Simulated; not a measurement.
A run. Input:

Input:
```yaml
crystal:
  lattice:
    - [4.4509969145, 0.0, 0.0]
    - [-2.2254984573, 3.8546764001, 0.0]
    - [0.0, 0.0, 2.7704479789]
  atoms:
    - { symbol: Ti, position: [0.0, 0.0, 0.0] }
    - { symbol: Ti, position: [0.3333333333, 0.6666666667, 0.5] }
    - { symbol: Ti, position: [0.6666666667, 0.3333333333, 0.5] }
kpoints:
  mp_grid: { grid: [11, 11, 15] }
  band_path:
    path:
      - [[0.0, 0.0, 0.0], [0.5, 0.0, 0.0], [0.3333333333, 0.3333333333, 0.0], [0.0, 0.0, 0.0], [0.0, 0.0, 0.5], [0.5, 0.0, 0.5], [0.3333333333, 0.3333333333, 0.5], [0.0, 0.0, 0.5]]  # Γ-M-K-Γ-A-L-H-A
      - [[0.5, 0.0, 0.5], [0.5, 0.0, 0.0]]  # L-M
      - [[0.3333333333, 0.3333333333, 0.5], [0.3333333333, 0.3333333333, 0.0]]  # H-K
    npoints: 12
basis: { xc_grid: 2 }
hamiltonian:
  xc: lda
  pseudopotentials: { paw: { folder: ./paw }, kind: paw }
scf:
  n_extra_bands: 8
  convergence: { dr2_threshold: 0.0000000001 }
  occupations: { method: gaussian, width: 0.1 }
checkpoint: { write: metal.run }
output:
  forces: true
  stress: true
  eigenvalues: true
  cutoff_correction: 700 eV
  dos:
    e_range: [-15.0, 12.0]
    de: 0.05
    nscf_kmesh: { grid: [16, 16, 22] }
    projected: { site_lists: { cell: [Ti] } }
```

Output (shortened):

```
Pseudopotential: Ti, paw, valence charge 12
Functional definition: SPW92
Crystal: 3 atoms, lattice volume = 47.533 Å³
Basis set: ecut = 420 eV, 939 PW (Γ), exchange–correlation on 60×60×40 points (8 copies of the dense FFT grid, shifted against one another)
Bands: 26, of which v1, the nominal top of the filled ones, is band 18 counted from 1 (17 counted from 0)
Symmetry: 24 space group operations
Space group: P6/mmm (ITA 191), of the structure as read, at distance tolerance 3.6e-5 Å
k-points: 128 of 1815
SCF iter   1: F=—  HF=-7351.687946 eV  |F-HF|=—  |Δ(HF+E_count)|=         —  Δρ=6.49e-2  dr2=2.24e0  ethr=3.10e-3  ⟨swp⟩=3.6  Hψ=11246  notcnv=0
preconditioner: auto → none
SCF iter   2: F=—  HF=-7351.197576 eV  |F-HF|=—  |Δ(HF+E_count)|=   4.90e-1  Δρ=3.61e-2  dr2=8.31e-1  ethr=3.10e-3  ⟨swp⟩=2.4  Hψ=5922  notcnv=0  defer=341
SCF iter   3: F=—  HF=-7351.003666 eV  |F-HF|=—  |Δ(HF+E_count)|=   1.94e-1  Δρ=2.61e-3  dr2=2.56e-3  ethr=2.31e-3  ⟨swp⟩=2.1  Hψ=4346  notcnv=0  defer=341
SCF iter   4: F=—  HF=-7351.004463 eV  |F-HF|=—  |Δ(HF+E_count)|=   7.97e-4  Δρ=6.64e-4  dr2=1.66e-4  ethr=7.10e-6  ⟨swp⟩=2.1  Hψ=5154  notcnv=0  defer=339
SCF iter   5: F=—  HF=-7351.004477 eV  |F-HF|=—  |Δ(HF+E_count)|=   1.45e-5  Δρ=2.09e-4  dr2=2.05e-5  ethr=4.61e-7  ⟨swp⟩=2.0  Hψ=4920  notcnv=0  defer=339
SCF iter   6: F=—  HF=-7351.004468 eV  |F-HF|=—  |Δ(HF+E_count)|=   9.06e-6  Δρ=7.74e-5  dr2=5.77e-6  ethr=5.69e-8  ⟨swp⟩=2.2  Hψ=4852  notcnv=0  defer=339
SCF iter   7: F=—  HF=-7351.004466 eV  |F-HF|=—  |Δ(HF+E_count)|=   2.16e-6  Δρ=1.20e-5  dr2=9.39e-8  ethr=1.60e-8  ⟨swp⟩=1.2  Hψ=3024  notcnv=0  defer=339
SCF iter   8: F=—  HF=-7351.004468 eV  |F-HF|=—  |Δ(HF+E_count)|=   1.79e-6  Δρ=1.88e-6  dr2=1.34e-9  ethr=2.61e-10  ⟨swp⟩=2.0  Hψ=3772  notcnv=0  defer=339
SCF iter   9: F=-7351.004468 eV  HF=-7351.004468 eV  |F-HF|=1.82e-12  |Δ(HF+E_count)|=  6.24e-10  Δρ=1.87e-7  dr2=1.03e-11  ethr=1.00e-12  ⟨swp⟩=8.6  Hψ=12939  notcnv=0
SCF 1 converged in 9 iterations: F = -7351.004468 eV  dr2 = 1.03e-11
NSCF: frozen V_eff on 111 k-points
NSCF: frozen V_eff on 360 k-points
SCF converged after 9 iterations
Free energy (F): -7351.004468 eV
Harris-Foulkes:  -7351.004468 eV  (|F-HF|=1.82e-12)
Internal energy: -7350.989909 eV  (E = F + TS)
E sigma→0 (E₀):  -7350.997188 eV
Entropy (-TS):   -0.014559 eV (-4.853 meV/atom)
Estimated correction to a cutoff of 700 eV: -0.004356 eV
Fermi energy:    14.343108 eV
--- Per-component energies (eV) ---
  E_band       = -423.748389
  E_kinetic    = 849.729115
  E_local      = -2490.087074  (includes V_loc(G=0)·N_el)
  E_nonlocal   = 195.941582
  E_hartree    = 992.687214
  E_xc         = -347.205112
  E_vxc        = -437.510346  (∫ρ·V_xc dr)
  E_paw        = -2983.068869  (= ΣΔE_a)
  E_vpaw       = -527.195937  (= ΣTr[D̂ρ^β])
  E_aug_tail   = -0.000249  (compensation charges beyond the density's cutoff)
  E_ewald      = -3569.964368
  E_core_change = 0.977852  (= ΣΔE_core)
  E_smearing   = -0.014559  (= −TS)
  E_closure    = 0.000000  (closes the sum)
  Σ components = -7351.004468   (vs F -7351.004468, Δ=0.00e0)
  [band-id]    e_kinetic+e_local+e_nonlocal+2·e_hartree+e_vxc+e_vpaw+e_augmentation_tail = -423.748481   (vs E_band -423.748389, Δ=-9.17e-5)
--- Forces (eV/Å), atoms counted from 1 ---
  atom   1  Ti     0.00000000     0.00000000     0.00000000
  atom   2  Ti     0.00000000     0.00000000     0.00000000
  atom   3  Ti     0.00000000     0.00000000     0.00000000
  max |Σ_I F_I| component: 0.00e0 eV/Å
--- Stress (GPa, compression-positive) ---
       -0.004176       0.000000       0.000000
        0.000000      -0.004176       0.000000
        0.000000       0.000000      -0.001885
  P = ⅓ Tr σ = -0.0034 GPa (-0.034 kbar)
--- Band table (eV; the first three rows and the last of 128) ---
  k-point 0: bands = ["-41.7920", "-41.5244", "-41.3032", "-18.4601", "-18.4601", "-18.4068", "-18.4068", "-17.9995", "-17.7562", "-17.6569", "-17.6216", "-17.6216", "8.1891", "12.1577", "13.6404", "13.6404", "13.7526", "13.7526", "14.3495", "15.0663", …
  k-point 1: bands = ["-41.7876", "-41.5223", "-41.3001", "-18.4543", "-18.4543", "-18.4033", "-18.4033", "-18.0226", "-17.7848", "-17.6802", "-17.6224", "-17.6224", "8.2971", "12.2473", "13.5549", "13.5549", "13.6919", "13.6919", "14.4942", "15.1601", …
  k-point 2: bands = ["-41.7751", "-41.5164", "-41.2915", "-18.4377", "-18.4377", "-18.3934", "-18.3934", "-18.0876", "-17.8653", "-17.7460", "-17.6249", "-17.6249", "8.6127", "12.4935", "13.3210", "13.3210", "13.5258", "13.5258", "14.9181", "15.4393", …
  k-point 127: bands = ["-41.6866", "-41.3702", "-41.3447", "-18.6927", "-18.5040", "-18.4542", "-18.2194", "-18.1493", "-18.1225", "-18.0268", "-17.9416", "-17.5499", "11.4786", "12.6312", "12.9343", "13.0903", "13.3218", "13.3514", "14.6949", "15.0042", …
```

Cost: roughly 24 core-seconds on shared cores.

This is a known high-pressure phase of the composition, computed here at zero pressure and temperature. Symmetry was held in the LDA relaxation; whether a distortion lowers the energy is not shown. The run is not spin-polarised.

Potentials: the earlier of the program's two PAW sets. The files were generated under PBE; for other functionals the program regenerates the frozen cores, and for LDA and PBEsol the local potential too.

The program is a plane-wave DFT code.
